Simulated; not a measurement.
Input file for the program:

Input:
```yaml
crystal:
  lattice:
    - [0.0, 4.11342, 4.11342]
    - [4.11342, 0.0, 4.11342]
    - [4.11342, 4.11342, 0.0]
  atoms:
    - { symbol: Mg, position: [0.75, 0.75, 0.75] }
    - { symbol: Mg, position: [0.5, 0.5, 0.5] }
    - { symbol: Mg, position: [0.125, 0.625, 0.125] }
    - { symbol: Mg, position: [0.125, 0.125, 0.125] }
    - { symbol: Mg, position: [0.625, 0.125, 0.125] }
    - { symbol: Mg, position: [0.125, 0.125, 0.625] }
kpoints:
  mp_grid: { grid: [7, 7, 7] }
basis: { xc_grid: 2 }
hamiltonian:
  xc: pbe
  pseudopotentials: { kind: paw }
scf:
  occupations: { method: gaussian, width: 0.1 }
relax:
  f_tol: 0.02
  max_steps: 150
  cell: {}
output: { eigenvalues: true }
```

Output (shortened):

```
Pseudopotential: Mg, paw, valence charge 10
Functional definition: PBE
Crystal: 6 atoms, lattice volume = 139.200 Å³
Basis set: ecut = 420 eV, 2733 PW (Γ), exchange–correlation on 80×80×80 points (8 copies of the dense FFT grid, shifted against one another)
Bands: 36, of which v1, the nominal top of the filled ones, is band 30 counted from 1 (29 counted from 0)
Symmetry: 48 space group operations
Space group: Fd-3m (ITA 227), of the structure as read, at distance tolerance 5.2e-5 Å
k-points: 20 of 343
SCF iter   1: F=—  HF=-11542.350734 eV  |F-HF|=—  |Δ(HF+E_count)|=         —  Δρ=7.56e-4  dr2=1.85e-3  ethr=1.77e-3  ⟨swp⟩=8.5  Hψ=3348  notcnv=0
preconditioner: auto → Kerker (q_TF=auto, 2.371 Å⁻¹)
SCF iter   2: F=—  HF=-11542.350829 eV  |F-HF|=—  |Δ(HF+E_count)|=   9.49e-5  Δρ=5.34e-4  dr2=1.03e-3  ethr=3.08e-6  ⟨swp⟩=2.0  Hψ=973  notcnv=0
SCF iter   3: F=—  HF=-11542.350643 eV  |F-HF|=—  |Δ(HF+E_count)|=   1.86e-4  Δρ=8.31e-5  dr2=2.96e-5  ethr=1.72e-6  ⟨swp⟩=2.0  Hψ=819  notcnv=0
SCF iter   4: F=—  HF=-11542.350650 eV  |F-HF|=—  |Δ(HF+E_count)|=   6.74e-6  Δρ=4.01e-5  dr2=2.92e-6  ethr=4.93e-8  ⟨swp⟩=2.0  Hψ=820  notcnv=0
SCF iter   5: F=—  HF=-11542.350650 eV  |F-HF|=—  |Δ(HF+E_count)|=   1.34e-7  Δρ=8.66e-6  dr2=3.21e-7  ethr=4.87e-9  ⟨swp⟩=2.0  Hψ=824  notcnv=0
SCF iter   6: F=-11542.350650 eV  HF=-11542.350650 eV  |F-HF|=6.44e-9  |Δ(HF+E_count)|=   1.08e-7  Δρ=2.69e-6  dr2=1.76e-8  ethr=1.67e-10  ⟨swp⟩=8.3  Hψ=2888  notcnv=0
SCF 1 converged in 6 iterations: F = -11542.350650 eV  dr2 = 1.76e-8
relax step   1: F+E_penalty+E_count = -11542.35064959 eV  Δ(F+E_penalty+E_count) = +0.000e0 eV  max|allowed force component| = 2.988e-18 eV/Å  Δτ_max = 0.0000 Å  P = +0.972 GPa  Ω = 139.200 Å³  (6 SCF iters, dr2 threshold 1.00e-7 eV, accepted)
Crystal: 6 atoms, lattice volume = 142.292 Å³
iter 1 solved again at ethr=6.35e-7 eV; its pass at ethr=3.10e-3 eV (dr2=3.81e-4 eV) is discarded
SCF iter   1: F=—  HF=-11542.361754 eV  |F-HF|=—  |Δ(HF+E_count)|=         —  Δρ=2.90e-4  dr2=3.82e-4  ethr=6.35e-7  ⟨swp⟩=1.2  Hψ=3338  notcnv=0
preconditioner: auto → Kerker (q_TF=auto, 2.363 Å⁻¹)
SCF iter   2: F=—  HF=-11542.361623 eV  |F-HF|=—  |Δ(HF+E_count)|=   1.31e-4  Δρ=2.05e-4  dr2=1.92e-4  ethr=6.35e-7  ⟨swp⟩=1.1  Hψ=728  notcnv=0
SCF iter   3: F=—  HF=-11542.361542 eV  |F-HF|=—  |Δ(HF+E_count)|=   8.05e-5  Δρ=4.35e-5  dr2=9.01e-6  ethr=3.20e-7  ⟨swp⟩=2.0  Hψ=836  notcnv=0
SCF iter   4: F=-11542.361539 eV  HF=-11542.361539 eV  |F-HF|=3.18e-7  |Δ(HF+E_count)|=   3.36e-6  Δρ=9.53e-6  dr2=3.50e-7  ethr=1.00e-9  ⟨swp⟩=4.3  Hψ=2830  notcnv=0
SCF 2 converged in 4 iterations: F = -11542.361539 eV  dr2 = 3.50e-7
relax step   2: F+E_penalty+E_count = -11542.36153854 eV  Δ(F+E_penalty+E_count) = -1.089e-2 eV  max|allowed force component| = 1.600e-17 eV/Å  Δτ_max = 0.0000 Å  P = +0.178 GPa  Ω = 142.292 Å³  energy of the carried Pulay correction = -6.788e-5 eV  (4 SCF …
Crystal: 6 atoms, lattice volume = 143.005 Å³
Basis set: ecut = 420 eV, 2741 PW (Γ), exchange–correlation on 80×80×80 points (8 copies of the dense FFT grid, shifted against one another)
iter 1 solved again at ethr=3.78e-8 eV; its pass at ethr=3.10e-3 eV (dr2=2.27e-5 eV) is discarded
SCF iter   1: F=—  HF=-11542.361938 eV  |F-HF|=—  |Δ(HF+E_count)|=         —  Δρ=6.69e-5  dr2=2.29e-5  ethr=3.78e-8  ⟨swp⟩=2.1  Hψ=3266  notcnv=0
preconditioner: auto → Kerker (q_TF=auto, 2.361 Å⁻¹)
SCF iter   2: F=—  HF=-11542.361939 eV  |F-HF|=—  |Δ(HF+E_count)|=   7.55e-7  Δρ=4.69e-5  dr2=1.14e-5  ethr=3.78e-8  ⟨swp⟩=1.1  Hψ=728  notcnv=0
SCF iter   3: F=—  HF=-11542.361934 eV  |F-HF|=—  |Δ(HF+E_count)|=   4.50e-6  Δρ=9.65e-6  dr2=4.51e-7  ethr=1.90e-8  ⟨swp⟩=2.0  Hψ=836  notcnv=0
SCF iter   4: F=-11542.361934 eV  HF=-11542.361934 eV  |F-HF|=1.14e-8  |Δ(HF+E_count)|=   1.86e-7  Δρ=2.24e-6  dr2=1.17e-8  ethr=1.32e-10  ⟨swp⟩=5.8  Hψ=2531  notcnv=0
SCF 3 converged in 4 iterations: F = -11542.361934 eV  dr2 = 1.17e-8
relax step   3: F+E_penalty+E_count = -11542.36193425 eV  Δ(F+E_penalty+E_count) = -3.957e-4 eV  max|allowed force component| = 3.315e-17 eV/Å  Δτ_max = 0.0000 Å  P = +0.007 GPa  Ω = 143.005 Å³  energy of the carried Pulay correction = -8.332e-5 eV  (4 SCF …
Crystal: 6 atoms, lattice volume = 143.005 Å³
iter 1 solved again at ethr=8.20e-9 eV; its pass at ethr=3.10e-3 eV (dr2=4.92e-6 eV) is discarded
SCF iter   1: F=—  HF=-11542.361999 eV  |F-HF|=—  |Δ(HF+E_count)|=         —  Δρ=3.69e-5  dr2=5.62e-8  ethr=8.20e-9  ⟨swp⟩=3.6  Hψ=5103  notcnv=0
preconditioner: auto → Kerker (q_TF=auto, 2.361 Å⁻¹)
SCF iter   2: F=—  HF=-11542.362013 eV  |F-HF|=—  |Δ(HF+E_count)|=   1.35e-5  Δρ=1.88e-5  dr2=1.74e-8  ethr=9.37e-11  ⟨swp⟩=2.4  Hψ=1239  notcnv=0
SCF iter   3: F=—  HF=-11542.362015 eV  |F-HF|=—  |Δ(HF+E_count)|=   1.97e-6  Δρ=6.16e-7  dr2=6.11e-10  ethr=2.90e-11  ⟨swp⟩=2.0  Hψ=846  notcnv=0
SCF iter   4: F=-11542.362015 eV  HF=-11542.362015 eV  |F-HF|=2.91e-11  |Δ(HF+E_count)|=  6.48e-10  Δρ=1.83e-7  dr2=5.65e-11  ethr=1.00e-12  ⟨swp⟩=3.7  Hψ=2706  notcnv=0
SCF 4 converged in 4 iterations: F = -11542.362015 eV  dr2 = 5.65e-11
relax step   4: F+E_penalty+E_count = -11542.36201467 eV  Δ(F+E_penalty+E_count) = -8.041e-5 eV  max|allowed force component| = 3.296e-17 eV/Å  Δτ_max = 0.0000 Å  P = +0.007 GPa  Ω = 143.005 Å³  stress off target by 7.03e-3 GPa  SCF on the basis re-selected …
basis re-selected at this cell: Δ(F+E_penalty+E_count) = -8.041e-5 eV, ΔP =  0.000 GPa vs the last step
the relaxation is at rest under the 48 symmetry operations that the run kept from its start: a minimum is not shown …
SCF converged after 4 iterations
Stability not checked: this state was not tested for a lower state beside it, because too few of the mixer's solves of this state at the end of the SCF gave a …
Free energy (F): -11542.362015 eV
Harris-Foulkes:  -11542.362015 eV  (|F-HF|=2.91e-11)
Internal energy: -11542.348356 eV  (E = F + TS)
E sigma→0 (E₀):  -11542.355185 eV
Entropy (-TS):   -0.013659 eV (-2.276 meV/atom)
Fermi energy:    5.333334 eV
--- Per-component energies (eV) ---
  E_band       = -2165.777030
  E_kinetic    = 448.393361
  E_local      = -9903.118720  (includes V_loc(G=0)·N_el)
  E_nonlocal   = 574.231661
  E_hartree    = 3551.843944
  E_xc         = -169.980019
  E_vxc        = -219.263235  (∫ρ·V_xc dr)
  E_paw        = -1755.175213  (= ΣΔE_a)
  E_vpaw       = -169.708263  (= ΣTr[D̂ρ^β])
  E_aug_tail   = -0.000018  (compensation charges beyond the density's cutoff)
  E_ewald      = -4288.543353
  E_smearing   = -0.013659  (= −TS)
  E_closure    =  0.000000  (closes the sum)
  Σ components = -11542.362015   (vs F -11542.362015, Δ=0.00e0)
  [band-id]    e_kinetic+e_local+e_nonlocal+2·e_hartree+e_vxc+e_vpaw+e_augmentation_tail = -2165.777325   (vs E_band -2165.777030, Δ=-2.95e-4)
--- Forces (eV/Å), atoms counted from 1 ---
  atom   1  Mg     0.00000000     0.00000000     0.00000000
  atom   2  Mg     0.00000000     0.00000000     0.00000000
  atom   3  Mg     0.00000000     0.00000000     0.00000000
  atom   4  Mg     0.00000000     0.00000000     0.00000000
  atom   5  Mg     0.00000000     0.00000000     0.00000000
  atom   6  Mg     0.00000000     0.00000000     0.00000000
  max |Σ_I F_I| component: 3.47e-18 eV/Å
--- Stress (GPa, compression-positive) ---
        0.007026       0.000000       0.000000
        0.000000       0.007026       0.000000
        0.000000       0.000000       0.007026
  P = ⅓ Tr σ = 0.0070 GPa (0.070 kbar)
--- Band table (eV; the first three rows and the last of 20) ---
  k-point 0: bands = ["-70.9692", "-70.9689", "-70.5918", "-70.5854", "-70.5854", "-70.5854", "-37.7239", "-37.7239", "-37.7239", "-37.7219", "-37.7219", "-37.7219", "-37.3819", "-37.3585", "-37.3585", "-37.3585", "-37.3520", "-37.3520", "-37.3293", …
  k-point 1: bands = ["-70.9692", "-70.9689", "-70.5916", "-70.5856", "-70.5854", "-70.5854", "-37.7240", "-37.7240", "-37.7239", "-37.7219", "-37.7219", "-37.7219", "-37.3797", "-37.3578", "-37.3576", "-37.3576", "-37.3514", "-37.3514", "-37.3303", …
  k-point 2: bands = ["-70.9691", "-70.9689", "-70.5909", "-70.5863", "-70.5854", "-70.5854", "-37.7241", "-37.7241", "-37.7238", "-37.7220", "-37.7218", "-37.7218", "-37.3748", "-37.3561", "-37.3561", "-37.3550", "-37.3491", "-37.3491", "-37.3334", …
  k-point 19: bands = ["-70.9691", "-70.9690", "-70.5890", "-70.5882", "-70.5854", "-70.5854", "-37.7243", "-37.7243", "-37.7231", "-37.7227", "-37.7216", "-37.7215", "-37.3611", "-37.3547", "-37.3513", "-37.3509", "-37.3453", "-37.3450", "-37.3391", …
--- Relaxed structure (3 steps of the walk, 3 accepted, 1 SCFs on fresh bases) ---
  F+E_penalty+E_count = -11542.36201467 eV   max|allowed force component| = 3.296e-17 eV/Å   (the final SCF, on the basis selected at the relaxed cell)
  cell:  # Å, volume = 143.0047 Å³
    - [0.0, 4.150561100828982, 4.150561100828982]
    - [4.150561100828982, 0.0, 4.150561100828982]
    - [4.150561100828982, 4.150561100828982, 0.0]
  atoms:
    - { symbol: Mg, position: [0.75, 0.75, 0.75] }
    - { symbol: Mg, position: [0.5, 0.5, 0.5] }
    - { symbol: Mg, position: [0.125, 0.6249999999999999, 0.125] }
    - { symbol: Mg, position: [0.125, 0.125, 0.125] }
    - { symbol: Mg, position: [0.6249999999999999, 0.125, 0.125] }
    - { symbol: Mg, position: [0.125, 0.125, 0.6249999999999999] }
```

Cost: very roughly 12 core-seconds on shared cores.

The start of the workflow was typed in or built on a structure type; neither database checked (COD, Materials Project) lists it. It is not the phase usual at ambient conditions (space group No. 194). Symmetry was held in the PBE relaxation; its stability against distortions is not shown here.

Potentials: the later of the program's two PAW sets.

The program is a plane-wave DFT code.
